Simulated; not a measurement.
ZnSiN2:
```
CELL_PARAMETERS angstrom
      5.28180     0.00000     0.00000
      0.00000     6.30522     0.00000
      0.00000     0.00000     5.06945
ATOMIC_POSITIONS crystal
  Zn 0.91579 0.87539 0.99446
  Zn 0.08421 0.12461 0.49446
  Zn 0.58421 0.37539 0.49446
  Zn 0.41579 0.62461 0.99446
  Si 0.57237 0.87486 0.49397
  Si 0.42763 0.12514 0.99397
  Si 0.92763 0.37486 0.99397
  Si 0.07237 0.62514 0.49397
  N  0.55523 0.90128 0.14841
  N  0.44477 0.09872 0.64841
  N  0.94477 0.40128 0.64841
  N  0.05523 0.59872 0.14841
  N  0.60813 0.34799 0.08917
  N  0.39187 0.65201 0.58917
  N  0.89187 0.84799 0.58917
  N  0.10813 0.15201 0.08917
```

Relaxed with PBE. Special points in fractions of this cell's reciprocal vectors: Γ (0.000, 0.000, 0.000); X (0.500, 0.000, 0.000); S (0.500, 0.500, 0.000); Y (0.000, 0.500, 0.000); Z (0.000, 0.000, 0.500); U (0.500, 0.000, 0.500); R (0.500, 0.500, 0.500); T (0.000, 0.500, 0.500).

Task: List the band energies nearest the valence-band maximum at these points for PBE in a plane-wave PAW code.

Result: In eV from the valence-band maximum; about four levels below and three above (degenerate sets whole), none deeper than 8.9 eV; points with the same levels are listed once.

```json
[
 {"k": "Γ", "below": "-0.37 -0.36 -0.35 -0.27", "above": "3.20 5.52 5.57"},
 {"k": "X", "below": "-0.44 -0.44 -0.15 -0.15", "above": "4.82 4.82 6.11 6.11"},
 {"k": "S", "below": "-0.58 -0.58 -0.38 -0.38", "above": "5.87 5.87 6.00 6.00"},
 {"k": "Y", "below": "-0.76 -0.76 -0.48 -0.48", "above": "5.02 5.02 5.31 5.31"},
 {"k": "Z", "below": "-0.40 -0.40 -0.24 -0.24", "above": "4.99 4.99 5.18 5.18"},
 {"k": "U", "below": "-0.39 -0.39 -0.39 -0.39", "above": "5.28 5.28 5.28 5.28"},
 {"k": "R", "below": "-0.52 -0.52 -0.39 -0.39", "above": "5.38 5.38 5.80 5.80"},
 {"k": "T", "below": "-0.78 -0.78 0.00 0.00", "above": "5.63 5.63 6.02 6.02"}
]
```

Space group Pna2_1. The cell was relaxed with PBE under the symmetry of its start.

Potentials: the later of the program's two PAW sets.
